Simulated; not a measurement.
Each is relaxed and computed with DFT-r²SCAN with PAW potentials. Which is the only metal?
A) SiGe3, P-4m2 (Si on 1a, Ge on 2g, Ge on 1c)
B) Si3Ge, P-4m2 (Si on 2g, Si on 1a, Ge on 1c)
C) SiGe, CsCl type
D) GeTePt, P2_13 (Ge on 4a, Te on 4a, Pt on 4a)

C, SiGe, CsCl type. SiGe: metal; SiGe3: gap 0.56 eV (indirect); Si3Ge: gap 0.56 eV (indirect); GeTePt: gap 0.37 eV (indirect). Constructed cells (a structure type filled with these elements, in neither database checked): SiGe, CsCl type. Typed or built starts, not in the databases checked: SiGe3, P-4m2 (Si on 1a, Ge on 2g, Ge on 1c); Si3Ge, P-4m2 (Si on 2g, Si on 1a, Ge on 1c). Standing as an ambient phase not checked: GeTePt, P2_13 (Ge on 4a, Te on 4a, Pt on 4a). Unstable at this level: SiGe, CsCl type. All cells were relaxed under the symmetry of their starts (and spin orders); stability against distortions was not tested throughout. Rows with no word on spin ran without spin polarisation. Spin–orbit coupling is left out wherever it is not named.

Potentials: the earlier of the program's two PAW sets. The files were generated under PBE; for other functionals the program regenerates the frozen cores, and for LDA and PBEsol the local potential too.
